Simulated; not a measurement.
## Relaxing Ti2InGa

Theory: DFT PBE, scalar-relativistic, plane waves, PAW. (420 eV cutoff, 10×10×10 k-mesh, Gaussian smearing of 0.10 eV, no spin polarisation)

What was changed: 2 of 4 In sites taken by Ga, cell and atoms relaxed.

Command:

```bash
dft run input.yaml --threads 1 --pin off --max-ram 2560MiB --backend cpu --events-out ev --progress --plain --runs-dir out
```

Input:

```yaml
crystal:
  lattice:
    - [5.8156277958, 0.0, 0.0]
    - [0.0, 5.8156277958, 0.0]
    - [-2.9078138979, -2.9078138979, 4.1296186683]
  atoms:
    - { symbol: Ti, position: [0.5, 0.5, 0.5] }
    - { symbol: Ti, position: [0.5, 0.0, 0.5] }
    - { symbol: Ti, position: [0.0, 0.5, 0.5] }
    - { symbol: Ti, position: [0.0, 0.0, 0.5] }
    - { symbol: Ga, position: [0.0, 0.0, 0.0] }
    - { symbol: In, position: [0.0, 0.5, 0.0] }
    - { symbol: In, position: [0.5, 0.0, 0.0] }
    - { symbol: Ga, position: [0.5, 0.5, 0.0] }
basis:
  ecutwfc: 420
kpoints:
  mp_grid: { grid: [10, 10, 10] }
hamiltonian:
  xc: pbe
scf:
  occupations: { method: gaussian, width: 0.1 }
output:
  forces: true
  stress: true
  eigenvalues: true
relax:
  adjacent_minimum: "off"
  f_tol: 0.015
  max_steps: 60
  cell: { stress_tol: 0.15 }
```

F is the free energy. Steps run on the plane waves of an earlier cell, but the last one, and at times one on the way, on a freshly chosen basis, so a repeated geometry can differ a little in energy.

Steps:

```csv
step,F − F(1) (eV),largest force component (eV/Å),V (Å³/atom),P (GPa)
1,0.0000,0.000,17.459,0.46
2,0.0001,0.000,17.641,-0.63
3,-0.0020,0.000,17.528,0.04
4,-0.0021,0.000,17.528,0.04
```

Relaxed structure:

```
CELL_PARAMETERS angstrom
5.80777 0.00000 0.00000
0.00000 5.80777 0.00000
-2.90388 -2.90388 4.15713
ATOMIC_POSITIONS crystal
Ti 0.50000 0.50000 0.50000
Ti 0.50000 0.00000 0.50000
Ti 0.00000 0.50000 0.50000
Ti 0.00000 0.00000 0.50000
Ga 0.00000 0.00000 0.00000
In 0.00000 0.50000 0.00000
In 0.50000 0.00000 0.00000
Ga 0.50000 0.50000 0.00000
```

The structure is tetragonal, space group P4/mmm (No. 123). Conventional cell: a = 4.107 Å, b = 4.107 Å, c = 4.157 Å, α = 90.00°, β = 90.00°, γ = 90.00°. Around Ti (site symmetry mmm) lie 4 Ti at 2.90 Å and 4 Ga at 2.92 Å and 4 In at 2.92 Å. Around Ga (site symmetry 4/mmm) lie 4 In at 2.90 Å and 8 Ti at 2.92 Å. Around In (site symmetry 4/mmm) lie 4 Ga at 2.90 Å and 8 Ti at 2.92 Å.

The run converged. It took 3 min on 1 thread of Arm Neoverse V2 (shared host), peak memory 0.86 GiB.